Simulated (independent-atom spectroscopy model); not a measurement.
## X-ray fluorescence of LuCoB₄

Material: LuCoB₄, density 8.504 g/cm³ (from a DFT-relaxed cell). Calculated with the Sherman equation for a thick sample under monochromatic light: primary fluorescence only, ideal detector. Only a fixed set of main lines is modelled (Kα, Kβ; from Sc Lℓ, Lη, Lα, Lβ1-4,6,15, Lγ1-3; from Gd Mα and Mβ, which are rough), and Siegbahn partners within 80 eV are merged at their weighted mean. Lines under 1 keV or 0.3 % are left out.

Input settings:

```yaml
task: "xrf"
elements: ["Lu", "Co", "B"]
counts: [1, 1, 4]
density: 8.504   # g/cm^3
photon_energy: 30.0   # keV
incidence_angle: 30   # deg
take_off_angle: 60   # deg
```

Conditions: 30 keV photons, incidence 30°, take-off 60° from the surface.

```
energy (keV)  assignment  relative intensity  depth (μm)
       1.582    Lu Mα1,2                 1.8        0.65
       1.633       Lu Mβ                0.31        0.38
       6.753       Lu Lℓ                 3.4         5.4
       6.925    Co Kα1,2                51.4         5.8
       7.649    Co Kβ1,3                 8.6         7.1
       7.650    Lu Lα1,2               100.0         7.1
       7.857       Lu Lη                 1.3         5.1
       8.607      Lu Lβ4                15.0         6.3
       8.709      Lu Lβ1                59.4         6.4
       8.738      Lu Lβ6                0.96         6.5
       8.847      Lu Lβ3                20.9         6.6
       9.048   Lu Lβ2,15                16.8         7.0
      10.144      Lu Lγ1                 8.6         5.1
      10.490    Lu Lγ2,3                 6.1         4.5
```

The depth is the 1/e sampling depth of each line in this geometry.

Q: How do the shares of the listed intensity compare with the atomic fractions?

A: Lu: 79.6 % of the intensity, 16.7 % of the atoms; Co: 20.4 % of the intensity, 16.7 % of the atoms. Excitation, fluorescence yield and absorption in the matrix differ from line to line. No peak is listed for B (not excited, outside the range or under the cut).
